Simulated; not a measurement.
A starting guess for V$_{2}$SiN:

```yaml
crystal:
  lattice:
    - [2.90815, 0.00000, 0.00000]
    - [-1.45408, 2.51853, 0.00000]
    - [0.00000, 0.00000, 12.84750]
  atoms:
    - { symbol: V, position: [0.66667, 0.33333, 0.58557] }
    - { symbol: V, position: [0.33333, 0.66667, 0.41443] }
    - { symbol: V, position: [0.33333, 0.66667, 0.08557] }
    - { symbol: V, position: [0.66667, 0.33333, 0.91443] }
    - { symbol: Si, position: [0.66667, 0.33333, 0.25000] }
    - { symbol: Si, position: [0.33333, 0.66667, 0.75000] }
    - { symbol: N, position: [0.00000, 0.00000, 0.50000] }
    - { symbol: N, position: [0.00000, 0.00000, 0.00000] }
```

Spin-polarised; directions of the starting spins, atom by atom: ↑ ↑ ↑ ↑ 0 0 0 0.

### Question
What pressure and largest force component does PBEsol in a plane-wave PAW code find here?

### Answer
-14.4 GPa and 0.25 eV/Å.

### Question
Cell and atoms are relaxed under the start's symmetry. What changes?

### Answer
The volume shrinks by 7.5 % and the energy changes by -62 meV/atom; space group P6_3/mmc. Structure at the end of this first relaxation, on a coarse k-mesh:
```yaml
crystal:
  lattice:
    - [2.88811, 0.00000, 0.00000]
    - [-1.44406, 2.50118, 0.00000]
    - [0.00000, 0.00000, 12.05184]
  atoms:
    - { symbol: V, position: [0.66667, 0.33333, 0.58915] }
    - { symbol: V, position: [0.33333, 0.66667, 0.41085] }
    - { symbol: V, position: [0.33333, 0.66667, 0.08915] }
    - { symbol: V, position: [0.66667, 0.33333, 0.91085] }
    - { symbol: Si, position: [0.66667, 0.33333, 0.25000] }
    - { symbol: Si, position: [0.33333, 0.66667, 0.75000] }
    - { symbol: N, position: [0.00000, 0.00000, 0.50000] }
    - { symbol: N, position: [0.00000, 0.00000, 0.00000] }
```

The start of the workflow was typed in or built on a structure type; neither database checked (COD, Materials Project) lists it. Whether it is the stable phase at ambient conditions was not checked. The cell was relaxed with PBEsol under the symmetry of its start; its stability against distortions is not shown here. The workflow began spin-polarised and lost its moments.

Potentials: the earlier of the program's two PAW sets. The files were generated under PBE; for other functionals the program regenerates the frozen cores, and for LDA and PBEsol the local potential too.
